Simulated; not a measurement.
Task: HgBr in space group I4/mmm (No. 139; Hg on 4e, Br on 4e) is relaxed with DFT-r²SCAN with PAW potentials. What lattice parameters of the conventional cell result?

Result: a = 4.736 Å, c = 11.277 Å.

Task: Give the free coordinates with the occupied sites.

Result: In one choice of origin and axes:

```tsv
atom	site	symmetry	x	y	z
Hg	4e	4mm	0.0000	0.0000	0.1145
Br	4e	4mm	0.0000	0.0000	0.3425
```

Task: Is it a metal or does it have a gap at this level?

Result: A gap of 2.47 eV, indirect.

The first step of the workflow began from a Materials Project structure, measured or hypothetical; the Crystallography Open Database files this formula in space group No. 139, but the cells were not matched. Its standing as an ambient phase is unchecked. Symmetry was held in the r²SCAN relaxation; its stability against distortions is not shown here. A crystal of weakly bound molecules computed without a dispersion correction: the cell and the soft elastic constants depend strongly on that. Scalar-relativistic: spin–orbit coupling is off unless named, which matters more the heavier the elements.

Potentials: the later of the program's two PAW sets.
